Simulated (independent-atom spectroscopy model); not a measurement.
Calculated thin-foil intensities (RBEB ionisation, xraylib yields and rates) for an ideal detector. Only a fixed set of main lines is modelled (Kα, Kβ; from Sc Lℓ, Lη, Lα, Lβ1-4,6,15, Lγ1-3; from Gd Mα and Mβ, which are rough), and Siegbahn partners within 80 eV are merged at their weighted mean. Lines under 0.5 % are left out. Conditions: 200 keV beam, spectrum up to 20 keV.

Q: Every element of the compound shows at least one peak. Which elements are present, and in what ratio?

```csv
energy (keV),relative intensity
1.293,4.3
1.339,1.6
1.481,100.0
1.523,0.50
1.526,43.0
1.598,5.8
2.422,26.6
2.525,13.6
3.313,16.0
3.590,1.9
3.795,1.1
4.285,29.8
4.620,13.3
4.690,5.3
4.935,4.5
5.281,2.1
5.549,1.2
9.419,0.85
10.731,1.6
10.839,14.3
11.908,70.2
12.691,0.71
12.976,3.1
13.024,5.4
13.211,0.76
13.290,10.7
13.469,0.81
15.248,1.1
```

In this model the signal per atom, relative to the largest, is 0.627 for the peak at 1.481, 1.00 for the peak at 2.422, 0.602 for the peak at 3.313, 0.560 for the peak at 4.285.

A: Cs₂KBiBr₆. Assignments: 1.293 Br Lℓ, 1.339 Br Lη, 1.481 Br Lα1,2, 1.523 Br Lβ6, 1.526 Br Lβ1, 1.598 Br Lβ3,4, 2.422 Bi Mα1,2, 2.525 Bi Mβ, 3.313 K Kα1,2, 3.590 K Kβ1,3, 3.795 Cs Lℓ, 4.285 Cs Lα1,2, 4.620 Cs Lβ1, 4.690 Cs Lβ3,4, 4.935 Cs Lβ2,15, 5.281 Cs Lγ1, 5.549 Cs Lγ2,3, 9.419 Bi Lℓ, 10.731 Bi Lα2, 10.839 Bi Lα1, 11.908 Br Kα1,2, 12.691 Bi Lβ4, 12.976 Bi Lβ2,15, 13.024 Bi Lβ1, 13.211 Bi Lβ3, 13.290 Br Kβ1,3, 13.469 Br Kβ2, 15.248 Bi Lγ1. Intensity over signal per atom gives Br 100.0/0.627 ≈ 160, Bi 26.6/1.00 ≈ 27, K 16.0/0.602 ≈ 27, Cs 29.8/0.560 ≈ 53, in the ratio 6 : 1 : 1 : 2.
